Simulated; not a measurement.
Q: Each is relaxed and computed with DFT-LDA with PAW potentials. Which is the only metal?
(A) KAlH4, I4_1/a (K on 4b, H on 16f, Al on 4a)
(B) LuAlB4, Cmmm (Pearson symbol oS24)
(C) FeB2, Pnma (Fe on 4c, B on 8d)
(D) BP, zinc blende

A: B, LuAlB4, Cmmm (Pearson symbol oS24). LuAlB4: metal; FeB2: gap 0.43 eV (indirect); KAlH4: gap 4.30 eV (indirect); BP: gap 1.14 eV (indirect). Standing as an ambient phase not checked: LuAlB4, Cmmm (Pearson symbol oS24); FeB2, Pnma (Fe on 4c, B on 8d); KAlH4, I4_1/a (K on 4b, H on 16f, Al on 4a). All cells were relaxed under the symmetry of their starts (and spin orders); stability against distortions was not tested throughout. Rows with no word on spin ran without spin polarisation. Spin–orbit coupling is left out wherever it is not named.

Potentials: the later of the program's two PAW sets.
